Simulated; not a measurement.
CaSi$_{3}$Pt:
```cif
data_Ca2Pt2Si6
_chemical_formula_sum 'Ca2 Si6 Pt2'
_space_group_name_H-M_alt 'I4mm'
_space_group_IT_number 107
_space_group_name_Hall 'I 4 -2'
_cell_length_a 4.25752
_cell_length_b 4.25752
_cell_length_c 9.87323
_cell_angle_alpha 90.000
_cell_angle_beta 90.000
_cell_angle_gamma 90.000
loop_
_atom_site_label
_atom_site_type_symbol
_atom_site_symmetry_multiplicity
_atom_site_Wyckoff_symbol
_atom_site_fract_x
_atom_site_fract_y
_atom_site_fract_z
_atom_site_occupancy
Ca1 Ca 2 a 0.00000 0.00000 0.00214 1
Si1 Si 2 a 0.00000 0.00000 0.40185 1
Si2 Si 4 b 0.00000 0.50000 0.26170 1
Pt1 Pt 2 a 0.00000 0.00000 0.64403 1
```
(The calculation used a cell of 5 atoms; values per cell refer to that cell.)

This is the PBE-relaxed structure.

### Question
All from plane-wave PAW PBE, unless another level is named. Estimate the electronic character.

### Answer
metallic (no gap).

### Question
Predict the formation energy from the elements (no fitted shifts).

### Answer
-0.65 eV/atom.

### Question
What about the density of states at the Fermi level?

### Answer
0.30 states/eV per atom (mean over ±0.08 eV).

### Question
Next, the gap with spin–orbit coupling?

### Answer
none (metallic).

The first step of the workflow began from a Materials Project structure, measured or hypothetical; the Crystallography Open Database copy checked does not list it. Its standing as an ambient phase is unchecked. Symmetry was held in the PBE relaxation; of distortions, only those at the zone centre were tested. No spin polarisation was allowed. The references are the lowest solids computed at this level, not always the standard phases. Scalar-relativistic: spin–orbit coupling is off unless named, which matters more the heavier the elements.

Potentials: the later of the program's two PAW sets.
